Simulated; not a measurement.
SiRu:
```xyz
2
Lattice="2.9094 0.0000 0.0000 0.0000 2.9094 0.0000 0.0000 0.0000 2.9094" Properties=species:S:1:pos:R:3 pbc="T T T"
Si     1.4547     1.4547     1.4547
Ru     0.0000     0.0000     0.0000
```

Relaxed with PBEsol. Special points in fractions of this cell's reciprocal vectors: Γ (0.000, 0.000, 0.000); X (0.000, 0.500, 0.000); M (0.500, 0.500, 0.000); R (0.500, 0.500, 0.500).

**Question.** List the band energies nearest the Fermi level at these points for DFT-PBEsol with spin–orbit coupling with PAW potentials.

**Answer.** In eV from the Fermi level; about four levels below and three above (degenerate sets whole), none deeper than 8.9 eV; points with the same levels are listed once.

| k | below | above |
|---|---|---|
| Γ | -0.87 -0.87 -0.87 -0.87 -0.65 -0.65 | 2.58 2.58 2.84 2.84 2.84 2.84 |
| X | -3.21 -3.21 -0.45 -0.45 | 1.30 1.30 5.49 5.49 |
| M | -2.47 -2.47 -2.36 -2.36 | 0.79 0.79 3.51 3.51 |
| R | -7.04 -7.04 -3.06 -3.06 | 0.90 0.90 0.90 0.90 |

Space group Pm-3m (CsCl type). The first step of the workflow began from a Materials Project structure, measured or hypothetical; the Crystallography Open Database copy checked does not list it. Whether it is the stable phase at ambient conditions was not checked. Symmetry was held in the PBEsol relaxation; its stability against distortions is not shown here. No spin polarisation was allowed.

Potentials: the later of the program's two PAW sets.
